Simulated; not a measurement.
CaClF in space group P4/nmm (No. 129; Ca on 2c, Cl on 2c, F on 2a), DFT-PBE with PAW potentials. The conduction-band minimum lies at Γ, with 1 equivalent valley. Second derivatives d²E/dk² of the lowest band at one valley (eV·Å²), along Cartesian directions:

```csv
direction,d²E/dk²
[100],12.89
[010],12.89
[001],6.539
[110],12.89
[101],9.716
[011],9.716
```

Q: Find the principal effective masses, the density-of-states mass and the conductivity mass.

A: Off-diagonal terms follow from H_xy = H[110] − (H_xx + H_yy)/2, and m*/mₑ = 7.620 eV·Å² over each eigenvalue: 0.59, 0.59, 1.2. One valley's DOS mass (m₁m₂m₃)^(1/3) = 0.74, conductivity mass 3/(Σ 1/mᵢ) = 0.71 mₑ.

Q: What effective density of states Nc follows at 300 K for parabolic valleys?

A: Nc = 2.509e19 × 1 × (0.74)^(3/2) ≈ 1.6e19 cm⁻³.

The workflow started from an entry of the Crystallography Open Database (COD). Whether it is the stable phase at ambient conditions was not checked. The PBE relaxation kept the symmetry of its start; its stability against distortions is not shown here.

Potentials: the later of the program's two PAW sets.

Edges and masses are those of Kohn–Sham bands, whose gap is no quasiparticle gap.
